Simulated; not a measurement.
PbS:
```xyz
2
Lattice="2.0871 1.2050 3.4072 -2.0871 1.2050 3.4072 0.0000 -2.4100 3.4072" Properties=species:S:1:pos:R:3 pbc="T T T"
Pb     0.0000     0.0000     5.1108
S      0.0000     0.0000     0.0000
```

Relaxed with PBEsol. Special points in fractions of this cell's reciprocal vectors: Γ (0.000, 0.000, 0.000); T (0.500, 0.500, 0.500); H2 (0.750, 0.250, 0.500); H0 (0.500, -0.250, 0.250); L (0.500, 0.000, 0.000); S0 (0.375, -0.375, 0.000); S2 (0.625, 0.000, 0.375); F (0.500, 0.000, 0.500).

Q: List the band energies nearest the valence-band maximum at these points for plane-wave PAW PBEsol.

A: In eV from the valence-band maximum; about four levels below and three above (degenerate sets whole), none deeper than 8.9 eV; points with the same levels are listed once.

```tsv
k	below	above
Γ	-6.05 -2.26 -2.26 -2.26	5.19 5.19 5.19
T	-1.85 -1.85 0.00	0.20 1.84 1.84
H2	-8.06 -4.60 -4.60 -1.06	2.09 4.57 4.57
L	-1.85 -1.85 0.00	0.20 1.84 1.85
S0	-8.10 -4.97 -3.06 -2.59	3.24 4.09 5.00
F	-7.28 -5.40 -3.58 -3.57	3.63 5.56 5.69 5.69
```

Space group Fm-3m (rock salt). The PBEsol relaxation kept the symmetry of its start. Point labels and valley counts follow the cell and symmetry of the run, lower than the named group. Scalar-relativistic: spin–orbit coupling is off unless named, which matters more the heavier the elements.

Potentials: the earlier of the program's two PAW sets. The files were generated under PBE; for other functionals the program regenerates the frozen cores, and for LDA and PBEsol the local potential too.
